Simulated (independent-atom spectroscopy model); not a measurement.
**Angle-resolved photoemission from 18 nm HfN on Al₂O₃**

Calculated: angle-resolved photoelectron peak ratio of a uniform film on a substrate, with effective attenuation lengths from TPP-2M inelastic mean free paths (nominal band gaps) corrected for elastic scattering by the single-scattering albedo, Dirac-Hartree-Slater cross sections, magic-angle geometry in the dipole approximation. Angles are from the surface normal. Film HfN (13.64 g/cm³) on Al₂O₃ (3.95 g/cm³), photon energy 9251.7 eV, peaks Hf 3p3/2 (film) and Al 1s (substrate).

Attenuation lengths: 6.50 nm for the film peak in the film, 6.95 nm for the substrate peak in the film and 12.7 nm in the substrate.

The ratio is R = R∞·[1 − exp(−d/(L_f cos θ))]/exp(−d/(L_s cos θ)), with L_f and L_s the first two lengths and R∞ = 2.776 the ratio of the bulk signals, which holds the third.

```
emission angle (°)  film/substrate ratio
                 0                  34.7
                10                  36.2
                20                  41.4
                30                  53.0
                40                  79.4
                45                   106
                50                   154
                55                   252
```
